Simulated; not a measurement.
Starting cell, HfO2 (space group Pnma):

```
HfO2
1.0
    5.48554     0.00000     0.00000
    0.00000     3.25577     0.00000
    0.00000     0.00000     6.39680
Hf O
4 8
Direct
  0.75433   0.25000   0.11333
  0.24567   0.75000   0.88667
  0.74567   0.75000   0.61333
  0.25433   0.25000   0.38667
  0.97496   0.75000   0.33855
  0.02504   0.25000   0.66145
  0.52504   0.25000   0.83855
  0.47496   0.75000   0.16145
  0.85930   0.75000   0.92657
  0.14070   0.25000   0.07343
  0.64070   0.25000   0.42657
  0.35930   0.75000   0.57343
```

A phonon eigenvector at Γ is frozen into this cell: atom i moves by Q times the vector below, so Q is the largest atomic displacement, in Å. The cell is held.

```json
[
 {"atom": "Hf1", "x": "0.000", "y": "0.051", "z": "0.000"},
 {"atom": "Hf2", "x": "0.000", "y": "0.051", "z": "0.000"},
 {"atom": "Hf3", "x": "0.000", "y": "0.051", "z": "0.000"},
 {"atom": "Hf4", "x": "0.000", "y": "0.051", "z": "0.000"},
 {"atom": "O5", "x": "0.000", "y": "0.431", "z": "0.000"},
 {"atom": "O6", "x": "0.000", "y": "0.431", "z": "0.000"},
 {"atom": "O7", "x": "0.000", "y": "0.431", "z": "0.000"},
 {"atom": "O8", "x": "0.000", "y": "0.431", "z": "0.000"},
 {"atom": "O9", "x": "0.000", "y": "-1.000", "z": "0.000"},
 {"atom": "O10", "x": "0.000", "y": "-1.000", "z": "0.000"},
 {"atom": "O11", "x": "0.000", "y": "-1.000", "z": "0.000"},
 {"atom": "O12", "x": "0.000", "y": "-1.000", "z": "0.000"}
]
```

Computed with LDA (plane waves to 420 eV, PAW, scalar-relativistic). k mesh 5×8×4 (Γ-centred), Fermi-Dirac smearing 0.05 eV. The energy includes the smearing's −TS. HfO2 is run without spin polarisation. HfO2 was relaxed with its symmetry unable to fall. Spin-orbit coupling is left out, though Hf is heavy. This structure of HfO2 comes from the Materials Project and is of the cotunnite type, a high-pressure phase; at ambient conditions HfO2 is monoclinic (space group No. 14). ΔE is measured from the undisplaced structure.

```tsv
Q (Å)	ΔE (eV/cell)
-0.280	3.455
-0.187	1.534
-0.093	0.383
0.000	0.000
0.093	0.383
0.187	1.534
0.280	3.455
```

Which DFPT wavenumber at Γ belongs to this mode?
A. 555 cm⁻¹
B. 370 cm⁻¹
C. 279 cm⁻¹
D. 179 cm⁻¹

A, 555 cm⁻¹. The curvature of the scan gives 555 cm⁻¹

(For displaced atoms, the force is minus the slope of the energy, and its curvature is a force constant, which sets phonon frequencies.)
